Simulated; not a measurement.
CsCl:
```yaml
crystal:
  lattice:
    - [4.06859, 0.00000, 0.00000]
    - [0.00000, 4.06859, 0.00000]
    - [0.00000, 0.00000, 4.06859]
  atoms:
    - { symbol: Cs, position: [0.00000, 0.00000, 0.00000] }
    - { symbol: Cl, position: [0.50000, 0.50000, 0.50000] }
```

Relaxed with PBEsol. Special points in fractions of this cell's reciprocal vectors: Γ (0.000, 0.000, 0.000); X (0.000, 0.500, 0.000); M (0.500, 0.500, 0.000); R (0.500, 0.500, 0.500).

**Question.** List the band energies nearest the valence-band maximum at these points for PBEsol with spin–orbit coupling (plane waves, PAW).

**Answer.** In eV from the valence-band maximum; about four levels below and three above (degenerate sets whole), none deeper than 8.9 eV; points with the same levels are listed once.

```
k                    below                          above
-  -----------------------  -----------------------------
Γ      0.00 0.00 0.00 0.00            5.15 5.15 5.15 5.15
X  -0.39 -0.39 -0.32 -0.32            6.26 6.26 7.62 7.62
M  -0.49 -0.49 -0.15 -0.15            5.77 5.77 5.84 5.84
R  -1.28 -1.28 -1.28 -1.28  8.52 8.52 8.52 8.52 8.53 8.53
```

Space group Pm-3m (CsCl type). Symmetry was held in the PBEsol relaxation.

Potentials: the earlier of the program's two PAW sets. The files were generated under PBE; for other functionals the program regenerates the frozen cores, and for LDA and PBEsol the local potential too.
